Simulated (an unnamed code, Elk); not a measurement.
# Convergence of CdPd

```
Cd Pd
1.0
     3.02760    0.00000    0.00000
     0.00000    3.02760    0.00000
     0.00000    0.00000    3.63100
Cd Pd
1 1
Direct
  0.00000 0.00000 0.00000
  0.50000 0.50000 0.50000
```

Atom numbers follow the list: Cd1, Pd2.

The cell comes from COD entry 1524979, which wasn't checked; take it as a given geometry.

Spin polarisation is left out, and whether a magnetic state lies lower isn't shown here.

Sphere radii of the base run: Cd 2.44, Pd 2.44 bohr.

These are results of DFT, PBE, all-electron APW+lo, Dirac cores, scalar-relativistic bands (Elk 11.2.3 with local patches), not measurements.

Numerical set-up: a Γ-centred 11×11×9 k mesh, Fermi–Dirac smearing of 0.0816 eV, R·Kmax = 8 on the mean sphere radius, lmax = 10, no spin polarisation; the unnamed code's LAPW agrees with Elk's plain run of this crystal in finding no gap (where the two part, Elk's levels and gaps are left out). One setting is then changed at a time.

```
        k mesh  free energy less the base's (meV/atom)  Vzz Cd1 (10²¹ V/m²)  Cd1 1s below the Fermi level (eV)  charge in the sphere of Cd1 (e)  loops  basis size at Γ
11×11×9 (base)                                     0.0                -3.70                           26506.76                           46.401     19              170
         3×3×2                                   -91.5                -5.42                           26505.79                           46.393     19              170
         6×6×4                                    -5.4                -3.58                           26506.62                           46.402     19              170
      15×15×13                                     1.4                -3.46                           26506.77                           46.401     19              170
```

Wall times with 2 atoms in the input: unnamed code, 46 s on one thread of Arm Neoverse V1. Each time covers all that its run computed. Some hosts were shared, so the times are rough. The unnamed code was a development build.
